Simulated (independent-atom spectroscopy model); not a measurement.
Calculated thin-foil intensities (RBEB ionisation, xraylib yields and rates) for an ideal detector. Only a fixed set of main lines is modelled (Kα, Kβ; from Sc Lℓ, Lη, Lα, Lβ1-4,6,15, Lγ1-3; from Gd Mα and Mβ, which are rough), and Siegbahn partners within 80 eV are merged at their weighted mean. Lines under 0.5 % are left out. Conditions: 200 keV beam, spectrum up to 20 keV.

Question: Every element of the compound shows at least one peak. Which elements are present, and in what ratio?

| energy (keV) | relative intensity |
| --- | --- |
| 0.525 | 100.0 |
| 1.482 | 0.83 |
| 1.582 | 1.6 |
| 1.649 | 0.60 |
| 1.694 | 20.4 |
| 1.752 | 8.8 |
| 1.806 | 40.8 |
| 1.823 | 1.2 |
| 1.872 | 17.5 |
| 1.902 | 2.4 |
| 1.943 | 2.4 |
| 1.996 | 0.71 |
| 2.166 | 63.6 |
| 2.257 | 22.8 |
| 2.329 | 5.2 |
| 2.367 | 1.5 |
| 2.462 | 0.56 |
| 2.664 | 0.78 |
| 13.375 | 12.7 |
| 14.142 | 23.9 |
| 14.958 | 2.0 |
| 15.832 | 3.8 |
| 16.521 | 10.3 |
| 16.615 | 19.6 |
| 18.617 | 5.0 |
| 18.952 | 0.73 |

In this model the signal per atom, relative to the largest, is 0.472 for the peak at 0.525, 0.965 for the peak at 1.694, 0.963 for the peak at 1.806, 1.00 for the peak at 2.166.

Answer: RbSr₂Nb₃O₁₀. Assignments: 0.525 O Kα1,2, 1.482 Rb Lℓ, 1.582 Sr Lℓ, 1.649 Sr Lη, 1.694 Rb Lα1,2, 1.752 Rb Lβ1, 1.806 Sr Lα1,2, 1.823 Rb Lβ3,4, 1.872 Sr Lβ1, 1.902 Nb Lℓ, 1.943 Sr Lβ3,4, 1.996 Nb Lη, 2.166 Nb Lα1,2, 2.257 Nb Lβ1, 2.329 Nb Lβ3,4, 2.367 Nb Lβ2,15, 2.462 Nb Lγ1, 2.664 Nb Lγ2,3, 13.375 Rb Kα1,2, 14.142 Sr Kα1,2, 14.958 Rb Kβ1,3, 15.832 Sr Kβ1,3, 16.521 Nb Kα2, 16.615 Nb Kα1, 18.617 Nb Kβ1,3, 18.952 Nb Kβ2. Intensity over signal per atom gives O 100.0/0.472 ≈ 210, Rb 20.4/0.965 ≈ 21, Sr 40.8/0.963 ≈ 42, Nb 63.6/1.00 ≈ 64, in the ratio 10 : 1 : 2 : 3.
